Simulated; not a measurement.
MgSn2O:
```cif
data_Mg3O3Sn6
_chemical_formula_sum 'Mg3 O3 Sn6'
_space_group_name_H-M_alt 'R3m :H'
_space_group_IT_number 160
_space_group_name_Hall 'R 3 -2"'
_cell_length_a 3.86668
_cell_length_b 3.86668
_cell_length_c 21.26541
_cell_angle_alpha 90.000
_cell_angle_beta 90.000
_cell_angle_gamma 120.000
loop_
_atom_site_label
_atom_site_type_symbol
_atom_site_symmetry_multiplicity
_atom_site_Wyckoff_symbol
_atom_site_fract_x
_atom_site_fract_y
_atom_site_fract_z
_atom_site_occupancy
Mg1 Mg 3 a 0.00000 0.00000 0.03586 1
O1 O 3 a 0.00000 0.00000 0.12922 1
Sn1 Sn 3 a 0.00000 0.00000 0.47451 1
Sn2 Sn 3 a 0.00000 0.00000 0.61045 1
```
(The calculation used a cell of 4 atoms; values per cell refer to that cell.)

Relaxed with the unnamed program at the PBEsol level (PAW). Indices refer to the conventional cell of R3m, a = b = 3.867 Å, c = 21.265 Å, α = β = 90.00°, γ = 120.00°.

**Question.** Simulate the powder diffraction pattern (neutron, λ = 1.5401 Å; lines above 1 %) up to 2θ = 90°.

**Answer.** Simulated powder pattern, neutron, λ = 1.5401 Å (kinematic, ideal powder, no thermal factors, coherent scattering alone; the 30 strongest lines at most, above 1 %, up to 2θ = 90°):

| 2θ (°) | d (Å) | I/Imax (%) | hkl |
|---|---|---|---|
| 12.47 | 7.088 | 16 | (0003) |
| 25.10 | 3.544 | 18 | (0006) |
| 27.90 | 3.194 | 100 | (0 1 -1 2) |
| 34.04 | 2.631 | 11 | (0 1 -1 5) |
| 38.04 | 2.363 | 20 | (0009) |
| 40.03 | 2.250 | 35 | (1 0 -1 7) |
| 43.41 | 2.082 | 20 | (0 1 -1 8) |
| 46.94 | 1.933 | 76 | (1 1 -2 0) |
| 48.77 | 1.865 | 7.2 | (1 1 -2 3) |
| 50.80 | 1.795 | 6.4 | (1 0 -1 10) |
| 51.51 | 1.772 | 9.2 | (0 0 0 12) |
| 53.96 | 1.697 | 27 | (1 1 -2 6) |
| 54.77 | 1.674 | 13 | (0 1 -1 11) |
| 55.50 | 1.654 | 29 | (2 0 -2 2) |
| 59.24 | 1.558 | 4.2 | (2 0 -2 5) |
| 61.95 | 1.496 | 53 | (1 1 -2 9) |
| 63.36 | 1.466 | 16 | (0 2 -2 7) |
| 65.85 | 1.417 | 10 | (2 0 -2 8) |
| 67.65 | 1.383 | 25 | (0 1 -1 14) |
| 72.24 | 1.306 | 33 | (1 1 -2 12) |
| 74.95 | 1.266 | 8.6 | (2 0 -2 11) |
| 75.57 | 1.257 | 38 | (1 2 -3 2) |
| 77.12 | 1.235 | 7.1 | (1 0 -1 16) |
| 78.81 | 1.213 | 5.8 | (1 2 -3 5) |
| 82.16 | 1.172 | 4.9 | (0 1 -1 17) |
| 82.46 | 1.168 | 23 | (2 1 -3 7) |
| 84.68 | 1.143 | 12 | (1 1 -2 15) |
| 84.73 | 1.143 | 15 | (1 2 -3 8) |
| 86.39 | 1.125 | 18 | (2 0 -2 14) |
| 87.24 | 1.116 | 32 | (3 0 -3 0) |

The start of the workflow was typed in or built on a structure type; neither database checked (COD, Materials Project) lists it. Its standing as an ambient phase is unchecked. The cell was relaxed with PBEsol under the symmetry of its start; whether a distortion lowers the energy is not shown. The volume moved by 19 % from the start of the relaxation. Scalar-relativistic: spin–orbit coupling is off unless named, which matters more the heavier the elements.

Potentials: the earlier of the program's two PAW sets. The files were generated under PBE; for other functionals the program regenerates the frozen cores, and for LDA and PBEsol the local potential too.
